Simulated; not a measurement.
With DFT-r²SCAN with PAW potentials, NbRu in the L1₀ or tetragonal B2 structure (P4/mmm) relaxes to a = 3.047 Å, c = 3.397 Å. Against the elements it lies at -232 meV/atom, with no fitted shifts.

Electronic character: metallic (no gap).

The workflow started from a Materials Project entry (that database holds measured and hypothetical structures alike); the Crystallography Open Database files this formula in space group No. 123, but the cells were not matched. Whether it is the stable phase at ambient conditions was not checked. The cell was relaxed with r²SCAN under the symmetry of its start; whether a distortion lowers the energy is not shown. No spin polarisation was allowed. Axis ratios of metals converge slowly with the k-mesh, so a and c are less sure than the volume. The references are the lowest solids computed at this level, not always the standard phases. Scalar-relativistic: spin–orbit coupling is off unless named, which matters more the heavier the elements.

Potentials: the later of the program's two PAW sets.
